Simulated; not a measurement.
LiCl (wurtzite, P6_3mc) at seven volumes, the unnamed program at the r²SCAN level (PAW), shape and atoms relaxed at each. One row is withheld.

```json
[
 {"V (Å³/atom)": "18.610", "P (GPa)": "?", "gap on the k-mesh (eV)": "?"},
 {"V (Å³/atom)": "19.224", "P (GPa)": "1.85", "gap on the k-mesh (eV)": "6.92"},
 {"V (Å³/atom)": "19.837", "P (GPa)": "0.85", "gap on the k-mesh (eV)": "6.80"},
 {"V (Å³/atom)": "20.451", "P (GPa)": "0.00", "gap on the k-mesh (eV)": "6.68"},
 {"V (Å³/atom)": "21.064", "P (GPa)": "-0.73", "gap on the k-mesh (eV)": "6.58"},
 {"V (Å³/atom)": "21.678", "P (GPa)": "-1.35", "gap on the k-mesh (eV)": "6.48"},
 {"V (Å³/atom)": "22.291", "P (GPa)": "-1.88", "gap on the k-mesh (eV)": "6.38"}
]
```

### Question
Fit the shown pressures and predict the withheld one.

### Answer
P = (3/2)B₀(x^(7/2) − x^(5/2))[1 + (3/4)(B′ − 4)(x − 1)] with x = (V₀/V)^(2/3). Least squares on the six rows gives V₀ = 20.449 Å³/atom, B₀ = 26.2 GPa, B′ = 4.28. At V = 18.610, x = 1.0648 and P = 3.02 GPa. The run itself gave 3.03 GPa.

### Question
Do the same for the gap.

### Answer
A parabola in y = ln(V/V₀) gives E_g = 6.69 + (-3.7)y + (2)y² eV; at y = -0.0942 that is 7.05 eV. The run gave 7.05 eV.

The workflow started from a Materials Project entry (that database holds measured and hypothetical structures alike); the Crystallography Open Database copy checked does not list it. It is not the phase usual at ambient conditions (space group No. 225). Symmetry was held in the r²SCAN relaxation; of distortions, only those at the zone centre were tested.

Potentials: the later of the program's two PAW sets.
